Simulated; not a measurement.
Bulk modulus by a P(V) fit from PBEsol minus that from r²SCAN (% of the latter), each on its own relaxed cell (plane waves, PAW; no spin–orbit coupling, no Hubbard U), over 19 phases of the class «oxides of main-group metals and metalloids, some also with zinc, carbon or nitrogen»: what sign and size do you expect?

Mean -7 %, median -6 %, mean absolute 7 %; eight in ten lie between -14 and 0 %, and 11 % are above zero.

Some cases that may be named, with their rank among the 19 from the lowest: B2O3, P3_121 (B on 6c, O on 6c, O on 3a) -17 % (rank 2); SiCO4, I-4 (Si on 2a, C on 2c, O on 8g) -10 % (rank 6); Mg3SnO, anti-perovskite -6 % (rank 8); MgO, rock salt -5 % (rank 13); Zn3GaNO3, P3m1 (Pearson symbol hP8) 0 % (rank 17); SnO, zinc blende 0 % (rank 19).

The phases are those computed here (of each formula those with measured values and the lowest at some level), not a balanced benchmark, and neither functional is the truth. Pairs that end in unlike spin orders or unlike minima (c/a over 6 % apart, 30 % for weakly bound crystals), magnets with 4f shells, solids of gases and phases set aside for tests are left out.

Typed or built starts, not in the databases checked: SiCO4, I-4 (Si on 2a, C on 2c, O on 8g); Mg3SnO, anti-perovskite; Zn3GaNO3, P3m1 (Pearson symbol hP8); SnO, zinc blende. Not the usual ambient phase: SnO, zinc blende. Standing as an ambient phase not checked: B2O3, P3_121 (B on 6c, O on 6c, O on 3a). Unstable at this level: SnO, zinc blende with PBEsol; SnO, zinc blende with r²SCAN. All cells were relaxed under the symmetry of their starts (and spin orders); stability against distortions was not tested throughout. Spin–orbit coupling is left out wherever it is not named.

Potentials: the earlier of the program's two PAW sets. The files were generated under PBE; for other functionals the program regenerates the frozen cores, and for LDA and PBEsol the local potential too.

The program is a plane-wave DFT code.
